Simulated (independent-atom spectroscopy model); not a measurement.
NiTe₂: calculated X-ray and electron spectroscopy data

Density 7.622 g/cm³ (from a cell in the Crystallography Open Database); formula mass 314 g/mol; mass fractions Ni 18.7 %, Te 81.3 %.

**X-ray optical constants.** Computed refractive index n = 1 − δ + iβ (Henke tables, independent atoms, no near-edge structure). The attenuation length counts photoabsorption alone, and no critical angle is given where β exceeds 0.3 δ.

```csv
hν (eV),δ,β,attenuation length (μm),critical angle (°)
277,6.570e-03,2.793e-03,0.128,–
392.4,3.401e-03,1.313e-03,0.192,–
1253.6,7.239e-04,3.333e-04,0.236,–
2293.2,2.340e-04,4.268e-05,1.01,1.24
5414.7,4.212e-05,9.070e-06,2.01,0.526
7250,2.479e-05,3.202e-06,4.25,0.403
8047.8,2.006e-05,2.187e-06,5.61,0.363
9610,1.435e-05,1.433e-06,7.17,0.307
10400,1.230e-05,1.071e-06,8.86,0.284
12500,8.534e-06,5.404e-07,14.6,0.237
```

The total electron density is 1.93 per Å³.

**Photoelectron survey.** Simulated survey. Each area is atoms × Dirac-Hartree-Slater cross section × dipole angular factor (unpolarised light) × TPP-2M mean free path, with flat transmission and tabulated elemental binding energies, so there are no chemical shifts. The TPP-2M gap parameter is set to 0, which shortens the paths if the solid is an insulator. At this photon energy non-dipole terms are ignored and TPP-2M is extrapolated. Listed are full shells bound by more than 14 eV, with kinetic energy above 150 eV and area above 1 % of the strongest (a doublet is listed only if both partners pass the cuts on binding and kinetic energy, and then whole if its stronger partner passes 1 %); Auger lines and the 2s levels of N, O and F are left out, and shallow levels are bands in real solids.

Conditions: photon energy 2984.3 eV, 60° between source and analyser.

| binding energy (eV) | assignment | relative intensity |
| --- | --- | --- |
| 40.4 | Te 4d5/2 | 13.6 |
| 41.9 | Te 4d3/2 | 9.7 |
| 66.2 | Ni 3p3/2 | 5.2 |
| 68.0 | Ni 3p1/2 | 2.7 |
| 103.3 | Te 4p | 35.7 |
| 110.8 | Ni 3s | 5.2 |
| 169.4 | Te 4s | 12.0 |
| 573.0 | Te 3d5/2 | 85.0 |
| 583.4 | Te 3d3/2 | 59.8 |
| 820.8 | Te 3p3/2 | 100.0 |
| 852.7 | Ni 2p3/2 | 35.2 |
| 870.0 | Ni 2p1/2 | 18.4 |
| 870.8 | Te 3p1/2 | 51.3 |
| 1006.0 | Te 3s | 40.2 |
| 1008.6 | Ni 2s | 25.5 |

**Electron mean free paths.** Calculated: TPP-2M for λ, Dirac partial waves of free atoms for elastic scattering, and the effective attenuation length L = λ(1 − 0.738 ω), ω being the single-scattering albedo. The TPP-2M gap parameter is set to 0, which shortens the paths if the solid is an insulator. Both formulas are extrapolated above 2 keV.

TPP-2M valence count per formula unit: 22; free-electron plasmon energy 21.0 eV.

```csv
energy (eV),inelastic λ (nm),elastic (nm),transport (nm),albedo,attenuation length (nm)
100,0.488,0.536,0.924,0.346,0.364
215,0.662,0.508,1.29,0.339,0.496
500,1.11,0.677,2.25,0.331,0.842
1000,1.83,0.948,4.61,0.285,1.45
1400,2.37,1.12,6.92,0.255,1.92
1990,3.12,1.35,10.8,0.224,2.60
3000,4.33,1.69,18.8,0.187,3.73
5000,6.58,2.27,39.0,0.144,5.88
```

**X-ray fluorescence.** Calculated with the Sherman equation for a thick sample under monochromatic light: primary fluorescence only, ideal detector. Only a fixed set of main lines is modelled (Kα, Kβ; from Sc Lℓ, Lη, Lα, Lβ1-4,6,15, Lγ1-3; from Gd Mα and Mβ, which are rough), and Siegbahn partners within 80 eV are merged at their weighted mean. Lines under 1 keV or 0.3 % are left out.

Conditions: 59.54 keV photons, incidence 45°, take-off 45° from the surface.

```
energy (keV)  assignment  relative intensity  depth (μm)
       3.768    Te Lα1,2                0.39         2.4
      27.202      Te Kα2                52.9          55
      27.472      Te Kα1               100.0          56
      30.978    Te Kβ1,3                34.7          67
      31.704      Te Kβ2                 7.1          70
```

The depth is the 1/e sampling depth of each line in this geometry.
